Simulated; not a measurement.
VAg3O4 in space group I-42m (No. 121; V on 2a, Ag on 4d, Ag on 2b, O on 8i) at seven volumes, plane-wave PAW PBEsol, shape and atoms relaxed at each. One row is withheld.

| V (Å³/atom) | P (GPa) | gap on the k-mesh (eV) |
|---|---|---|
| 13.409 | 10.91 | 0.21 |
| 13.851 | 6.56 | 0.26 |
| 14.293 | 2.97 | 0.31 |
| 14.735 | 0.00 | 0.36 |
| 15.177 | -2.40 | 0.40 |
| 15.619 | ? | ? |
| 16.061 | -6.00 | 0.48 |

**Question.** Fit the shown pressures and predict the withheld one.

**Answer.** P = (3/2)B₀(x^(7/2) − x^(5/2))[1 + (3/4)(B′ − 4)(x − 1)] with x = (V₀/V)^(2/3). Least squares on the six rows gives V₀ = 14.738 Å³/atom, B₀ = 88.8 GPa, B′ = 5.58. At V = 15.619, x = 0.9620 and P = -4.38 GPa. The run itself gave -4.41 GPa.

**Question.** Do the same for the gap.

**Answer.** A parabola in y = ln(V/V₀) gives E_g = 0.36 + (1.5)y + (-1)y² eV; at y = 0.0581 that is 0.44 eV. The run gave 0.44 eV.

The workflow started from a Materials Project entry (that database holds measured and hypothetical structures alike); the Crystallography Open Database files this formula in space group No. 121, but the cells were not matched. Its standing as an ambient phase is unchecked. Symmetry was held in the PBEsol relaxation; its stability against distortions is not shown here. The run is not spin-polarised. No Hubbard U is applied. Spin–orbit coupling is left out wherever it is not named.

Potentials: the later of the program's two PAW sets.
